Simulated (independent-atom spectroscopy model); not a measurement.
Model calculation of the refractive index n = 1 − δ + i β from Henke atomic scattering factors, independent atoms; the tables cover 30 eV to 30 keV.

The intended calculation: Er₂Al₄NiGe₂, density 6.554 g/cm³, photon energy 6403.8 eV.

Q: The run returned δ = 2.750e-02 and β = 1.725e-03. What was wrong with the input?

A: The density was typed in kg/m³, 1000 times too large, and δ and β scale with it. The sound input gives δ = 2.750e-05 and β = 1.725e-06. The typed input was:

```yaml
formula: Er2Al4NiGe2
density: 6554   # g/cm3
photon_energy: 6403.8   # eV
```
